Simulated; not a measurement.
Calculated with an electronic-structure code: K2BF6, settings compared

The input file (plane waves):

```yaml
crystal:
  lattice:
    - [0.0, 3.949753, 3.949753]
    - [3.949753, 0.0, 3.949753]
    - [3.949753, 3.949753, 0.0]
  atoms:
    - { symbol: K, position: [0.25, 0.25, 0.25] }
    - { symbol: K, position: [0.75, 0.75, 0.75] }
    - { symbol: B, position: [0.0, 0.0, 0.0] }
    - { symbol: F, position: [0.794, 0.206, 0.206] }
    - { symbol: F, position: [0.206, 0.794, 0.206] }
    - { symbol: F, position: [0.206, 0.794, 0.794] }
    - { symbol: F, position: [0.794, 0.206, 0.794] }
    - { symbol: F, position: [0.206, 0.206, 0.794] }
    - { symbol: F, position: [0.794, 0.794, 0.206] }
  symmetry: { tolerance: 0.0003 }
kpoints:
  mp_grid: { grid: [4, 4, 4], shift: [0, 0, 0] }
magnetization:
  spin_polarized: false
scf:
  occupations: { method: cold, width: 0.0206 }
hamiltonian:
  pseudopotentials: { kind: paw }
  xc: pbe
basis:
  ecutwfc: 420
output:
  forces: true
  stress: true
  eigenvalues: true
```

Launch command:

```bash
dft run input.yaml --threads 1 --pin off --max-ram 2560MiB --backend cpu --events-out ev --progress --plain --runs-dir out
```

Origin of the cell: a known structure type with other elements, at an estimated volume, so it need not be a known compound.

Output of this run (shortened):

```
SCF iter   1: F=—  HF=-8085.503497 eV  Δρ=2.11e-3  dr2=2.60e-3
SCF iter   2: F=—  HF=-8085.504853 eV  S|Δr|=    0.00e0  Δρ=7.49e-4  dr2=3.60e-4  defer=22
SCF iter   3: F=—  HF=-8085.504837 eV  S|Δr|=    0.00e0  Δρ=2.76e-4  dr2=8.23e-5  defer=14
SCF iter   4: F=—  HF=-8085.504831 eV  S|Δr|=    0.00e0  Δρ=1.14e-4  dr2=1.52e-5  defer=14
SCF iter   5: F=—  HF=-8085.504835 eV  S|Δr|=    0.00e0  Δρ=4.19e-5  dr2=1.80e-6  defer=14
SCF iter   6: F=-8085.504835 eV  HF=-8085.504835 eV  S|Δr|=    0.00e0  Δρ=5.23e-6  dr2=3.12e-8
SCF 1 converged in 6 iterations: F = -8085.504835 eV  dr2 = 3.12e-8
SCF converged after 6 iterations
Stability not checked: this state was not tested for a lower state beside it, because cold or Methfessel-Paxton smearing, or corrected tetrahedra, fill the levels in a way that the test cannot read (fill_not_monotonic; […]
Free energy (F): -8085.504835 eV
Harris-Foulkes:  -8085.504835 eV  (|F-HF|=2.80e-8)
Internal energy: -8085.502527 eV  (E = F + TS)
E sigma→0 (E₀):  -8085.504066 eV
Entropy (-TS):   -0.002308 eV (-0.256 meV/atom)
Fermi energy:    0.875195 eV
--- Per-component energies (eV) ---
  E_band       = -466.372643
  E_kinetic    = 1791.641801
  E_local      = -5021.417945  (includes V_loc(G=0)·N_el)
  E_nonlocal   = 475.915335
  E_hartree    = 1860.990935
  E_xc         = -780.047316
  E_vxc        = -980.177641  (∫ρ·V_xc dr)
  E_paw        = -2843.391792  (= ΣΔE_a)
  E_vpaw       = -454.337009  (= ΣTr[D̂ρ^β])
  E_aug_tail   = 0.012487  (compensation charges beyond the density's cutoff)
  E_ewald      = -3569.206032
  E_smearing   = -0.002308  (= −TS)
  Σ components = -8085.504835   (vs F -8085.504835, Δ=0.00e0)
--- Forces (eV/Å), atoms counted from 1 ---
  atom   1  K      0.000000     0.000000     0.000000
  atom   2  K      0.000000    -0.000000    -0.000000
[… 2 lines left out …]
  atom   5  F      0.000000    -0.269099     0.000000
  atom   6  F      0.269099     0.000000     0.000000
  atom   7  F     -0.000000     0.269099    -0.000000
  atom   8  F      0.000000     0.000000    -0.269099
  atom   9  F      0.000000     0.000000     0.269099
  max |Σ_I F_I| component: 1.11e-16 eV/Å
--- Stress (GPa, compression-positive) ---
        0.865891      -0.000000      -0.000000
       -0.000000       0.865891      -0.000000
        0.000000       0.000000       0.865891
  P = ⅓ Tr σ = 0.8659 GPa (8.659 kbar)
```

The same input was run again with these changes:

1. `total_charge` default → -1
2. `scf.algorithm` default → density_mixing; `scf.occupations.method` cold → methfessel_paxton; `scf.occupations.width` 0.0206 → 0.01
3. `hamiltonian.dispersion` default → d3bjatm; `kpoints.mp_grid.grid` [4, 4, 4] → [6, 6, 6]
4. `hamiltonian.xc` pbe → pbe96; `scf.max_iter` default → 75

```
 run            end  SCF iterations  P (GPa)  max force component (eV/Å)  moment (μB)  ΔE(σ→0) (meV/atom)
base      converged               6     0.87                       0.269            –                   0
   1      converged               8        –                       0.324            –                   –
   2      converged               7     0.87                       0.269            –                0.08
   3      converged               6    -0.20                       0.266            –                   –
   4  input refused               0        –                           –            –                   –
```

Energies are compared only where functional, datasets, charge and starting cell are the same.

Caveats of the base run: no moments, though an odd count or open d shells may carry them; the k mesh is coarse if the cell is a metal.

Run 1: charged cell with a uniform background, whose pressure depends on convention.

The base run took 4.4 s on 1 thread of AMD EPYC 7R43 64-Core Processor (Zen 3), with other jobs on the host, peak memory 0.42 GiB, from the program's own first density.
